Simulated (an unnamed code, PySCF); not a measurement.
A molecule has these computed properties:

```
Property                                                                                                                                                      Value
---------------------------------------------------------------------------------------------------------------------------------------------------  --------------
dipole moment (CAM-B3LYP/def2-TZVPD, PySCF; gas phase, geometry B3LYP-D3(BJ)/def2-TZVP)                                                                      2.35 D
mean static polarisability (PBE/def2-TZVPD, PySCF; gas phase, geometry B3LYP-D3(BJ)/def2-TZVP)                                                           31.8 bohr³
dipole moment (PBE0/def2-TZVPD, PySCF; gas phase, geometry B3LYP-D3(BJ)/def2-TZVP)                                                                           2.22 D
mean static polarisability (CAM-B3LYP/def2-TZVPD, PySCF; gas phase, geometry B3LYP-D3(BJ)/def2-TZVP)                                                     29.9 bohr³
atomisation energy (CCSD(T)/CBS(cc-pVQZ,cc-pV5Z) + [CCSDT(Q) - CCSD(T)]/cc-pVTZ, the unnamed code; electronic, to ground-state atoms. No spin-orbit coupling)  207.0 kcal/mol
mean static polarisability (PBE0/def2-TZVPD, PySCF; gas phase, geometry B3LYP-D3(BJ)/def2-TZVP)                                                          30.1 bohr³
dipole moment (PBE/def2-TZVPD, PySCF; gas phase, geometry B3LYP-D3(BJ)/def2-TZVP)                                                                            2.03 D
```

Question: Which substance is it?
A) HAlClF (SMILES [F][AlH][Cl])
B) H3As (SMILES [AsH3])
C) AsF2 (SMILES F[As]F, multiplicity 2)
D) BeFI (SMILES [F][Be][I])

Answer: C, AsF2 (SMILES F[As]F, multiplicity 2). The others differ: H3As (SMILES [AsH3]) has dipole moment 0.24 D (CAM-B3LYP/def2-TZVPD, PySCF; gas phase, geometry PBE-D3(BJ)/def2-TZVPD) and dipole moment 0.28 D (PBE0/def2-TZVPD, PySCF; gas phase, geometry PBE-D3(BJ)/def2-TZVPD); HAlClF (SMILES [F][AlH][Cl]) has dipole moment 1.26 D (PBE/def2-TZVPD, PySCF; gas phase, geometry PBE-D3(BJ)/def2-TZVP) and mean static polarisability 41.2 bohr³ (PBE/def2-TZVPD, PySCF; gas phase, geometry PBE-D3(BJ)/def2-TZVP); BeFI (SMILES [F][Be][I]) has dipole moment 0.60 D (CAM-B3LYP/def2-TZVPD, PySCF; gas phase, geometry PBE-D3(BJ)/def2-TZVP) and mean static polarisability 47.9 bohr³ (CAM-B3LYP/def2-TZVPD, PySCF; gas phase, geometry PBE-D3(BJ)/def2-TZVP).

The unnamed code is a first-principles code.
